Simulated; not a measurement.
Property card for two-dimensional Mo2CO2

Mo$_{2}$CO$_{2}$:
```
CELL_PARAMETERS angstrom
      3.09370     0.00000     0.00000
     -1.54685     2.67922     0.00000
      0.00000     0.00000    35.00000
ATOMIC_POSITIONS crystal
  O  0.33333 0.66667 0.43618
  Mo 0.66667 0.33333 0.46810
  C  0.00000 0.00000 0.50000
  Mo 0.33333 0.66667 0.53190
  O  0.66667 0.33333 0.56382
```
Free-standing layer in the xy plane with vacuum along z and no interaction between images.

Method: the unnamed program at the PBE level (PAW). Lattice and atoms are relaxed at this level; other levels are named.

Structure:

```
Quantity                                     Value
-------------------------------------  -----------
In-plane lattice                       a = 3.094 Å
Distance between the outermost nuclei       4.47 Å
```

Electronic structure:

```
Quantity                        Result
----------------------------  --------
Electronic character          metallic
Work function                  6.33 eV
Gap with spin–orbit coupling      none
```

Phonons:

```
Property                                          Result
-----------------------------  -------------------------
Highest zone-centre frequency                   731 cm⁻¹
Dynamical stability at Γ       no clearly imaginary mode
```

Space group P-3m1 (M2XT2 MXene (fcc sites)-type). The layer was typed in or built on a layer type; whether it exists free-standing was not checked. The oxygen atoms were placed on the fcc hollow sites, each in line with the Mo atom of the opposite side. Other sites, such as those over carbon, were not compared and may be lower in energy, so all values hold for this arrangement only. The cell was relaxed with PBE under the symmetry of its start. No spin polarisation was allowed. No Hubbard U is applied. As this level gives no gap, phonon frequencies hold no LO–TO term and depend on the k-mesh and smearing (Fermi–Dirac, 0.1 eV here). Scalar-relativistic: spin–orbit coupling is off unless named, which matters more the heavier the elements.

Potentials: the later of the program's two PAW sets.
